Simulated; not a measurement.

Method: plane-wave DFT with PAW. The atoms stay where they are, in a cell that isn't relaxed at these levels; pressure is positive in compression. Spin–orbit coupling is left out, which matters for the gaps of heavy elements.

```
CELL_PARAMETERS angstrom
3.25750 0.00000 0.00000
0.00000 3.25750 0.00000
0.00000 0.00000 7.40934
ATOMIC_POSITIONS crystal
Ta 0.00000 0.00000 0.50000
Ta 0.50000 0.50000 0.78316
Ta 0.50000 0.50000 0.21684
Ta 0.00000 0.00000 0.00000
O 0.50000 0.50000 0.50000
```

The occupation rule is Gaussian smearing, 0.1 eV and the spin treatment is unpolarised.

```json
{"functional": "PBEsol", "mesh": "12×12×6", "cutoff (eV)": "420", "gap on mesh (eV)": "metal", "P (GPa)": "-8.2", "largest force (eV/Å)": "0.094"}
{"functional": "r2SCAN", "mesh": "12×12×6", "cutoff (eV)": "500", "gap on mesh (eV)": "metal", "P (GPa)": "-4.7", "largest force (eV/Å)": "0.250"}
```

What do the runs give for LDA, PBE?

They give:

```json
{"functional": "LDA", "mesh": "12×12×6", "cutoff (eV)": "420", "gap on mesh (eV)": "metal", "P (GPa)": "-13.4", "largest force (eV/Å)": "0.088"}
{"functional": "PBE", "mesh": "12×12×6", "cutoff (eV)": "420", "gap on mesh (eV)": "metal", "P (GPa)": "-0.8", "largest force (eV/Å)": "0.057"}
```

Wall time of the runs with 5 atoms in the input: PBEsol single point, 23 s; PBE single point, 29 s; LDA single point, 29 s; r2SCAN single point, 65 s. They ran on one thread of Arm Neoverse V1 or Intel Xeon at 2.5 GHz (Skylake/Cascade Lake). This isn't a like-for-like benchmark. The hosts were shared, and the program was a development build.
